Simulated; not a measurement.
# Is this CoSi4 stable against decomposition?

The calculation used DFT PBE, scalar-relativistic, plane waves, PAW. Settings: cutoff 420 eV, Γ-centred meshes spaced at most about 0.3 Å⁻¹, and about 0.25 Å⁻¹ or finer for metals (2π included), Gaussian smearing. No spin polarisation.

Formation energies are uncorrected and refer to the elements' standard structures at the same level.

These are static total energies at zero pressure.

The competitors are the elements and 5 reference phases of this chemical system (from databases or known types: Co2Si, Co3Si, CoSi, CoSi2, CoSi3), relaxed at the same level; other known phases may be missing.

The candidate was reached from: SnI4 type (P-43m).

```cif
data_structure
_symmetry_space_group_name_H-M 'P 1'
_symmetry_Int_Tables_number 1
_cell_length_a 4.2859
_cell_length_b 4.2859
_cell_length_c 4.2859
_cell_angle_alpha 90.000
_cell_angle_beta 90.000
_cell_angle_gamma 90.000
_cell_volume 78.73
loop_
_atom_site_label
_atom_site_type_symbol
_atom_site_fract_x
_atom_site_fract_y
_atom_site_fract_z
_atom_site_occupancy
Co1 Co 0.00000 0.00000 0.00000 1
Si1 Si 0.29276 0.29276 0.29276 1
Si2 Si 0.70724 0.70724 0.29276 1
Si3 Si 0.29276 0.70724 0.70724 1
Si4 Si 0.70724 0.29276 0.70724 1
```

Question: Where does it stand against these competitors?

Answer: Not stable. Its formation energy is 0.466 eV/atom. The lowest competing mixture at this composition is this:

| phase | space group | source | share of atoms | ΔE_f (eV/atom) |
| --- | --- | --- | --- | --- |
| Si | - | element | 0.4000 | -0.0007 |
| CoSi2 | Fm-3m (No. 225) | Materials Project | 0.6000 | -0.468 |

The lowest database cell of Si (-0.0007) lies slightly below the reference, hence the non-zero entry.

The mixture lies at -0.281 eV/atom, and the candidate lies 0.75 eV/atom above it. The candidate matches no cell in the subsets of the Crystallography Open Database and the Materials Project at hand. A phase this far over the hull is unlikely to be made. It holds Si–Si units of three or more atoms (shortest 2.51 Å).
